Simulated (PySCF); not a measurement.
# HClPb (SMILES [Cl][PbH]): values from several kinds of calculation

**Molecular properties.** Dipole moment: 3.93 D (B3LYP/def2-TZVPD, PySCF) [1]. Dipole moment: 3.84 D (r2SCAN/def2-TZVPD, PySCF) [1]. Highest occupied level: -7.00 eV (B3LYP/def2-TZVPD, PySCF) [1]. Highest occupied level: -6.34 eV (r2SCAN/def2-TZVPD, PySCF) [1]. Mean static polarisability: 62.4 bohr³ (B3LYP/def2-TZVPD, PySCF) [1]. Mean static polarisability: 61.9 bohr³ (r2SCAN/def2-TZVPD, PySCF) [1]. Orbital gap: 3.64 eV (B3LYP/def2-TZVPD, PySCF) [1]. Orbital gap: 2.74 eV (r2SCAN/def2-TZVPD, PySCF) [1].

[1] gas phase, geometry B3LYP-D3(BJ)/def2-TZVP.

Levels differ between rows, so values are not all on one footing.
